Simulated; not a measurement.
In PBE in a plane-wave PAW code, CdI₂ in the hexagonal phase (P6_3mc; Cd on 2b, I on 2a, I on 2b) relaxes to a = 4.330 Å, c = 15.617 Å. Cd has 6 nearest neighbours from 3.03 Å (octahedral); I on 2a has 3 nearest neighbours from 3.03 Å (trigonal pyramidal); I on 2b has 3 nearest neighbours from 3.03 Å (trigonal pyramidal). Its formation energy from the elements is -57 kJ/mol of atoms, with no fitted shifts.

It is gapped at this level: 2.40 eV (indirect). The valence maximum lies on the Γ–M line, 23 % of the way from Γ and the conduction minimum at M (3 equivalent valleys). The electron mass is 0.36, 0.69, 1.5 mₑ (principal values). The hole mass is 0.33, 3.6, 8.0 mₑ (principal values).

The workflow started from a Materials Project entry (that database holds measured and hypothetical structures alike); the Crystallography Open Database files this formula in space group No. 186, but the cells were not matched. Its standing as an ambient phase is unchecked. The PBE relaxation kept the symmetry of its start; whether a distortion lowers the energy is not shown. A crystal of weakly bound layers computed without a dispersion correction: the cell and the soft elastic constants depend strongly on that. The references are the lowest solids computed at this level, not always the standard phases. Scalar-relativistic: spin–orbit coupling is off unless named, which matters more the heavier the elements.

Potentials: the later of the program's two PAW sets.
